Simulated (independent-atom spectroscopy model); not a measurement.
Simulated microprobe data: single-scattering Monte Carlo (8000 tracks, Dirac elastic cross sections, Joy-Luo stopping), k-ratios against notional pure-element standards, absorption on the way out, no fluorescence or Coster-Kronig feeding. H to Be give no line.

Question: At 20 keV and take-off angle 52.5° a compound of density 11.649 g/cm³ gives the k-ratios Mn Kα 0.232, Hg Mα 0.740. It holds only these elements. What is its simplest formula?

Answer: The composition follows by iterating the matrix correction: MnHg, with mass fractions Mn 21.5 %, Hg 78.5 %. The matrix corrections, mass fraction over k-ratio, are Mn 0.93, Hg 1.06; the escaping fractions of the generated X-rays are Mn 0.89, Hg 0.71.

Run: 0.78 s of CPU time on 1 thread of Intel(R) Xeon(R) Processor @ 2.60GHz (shared host), peak memory 0.87 GiB. The time includes the standards where they had not yet been cached.
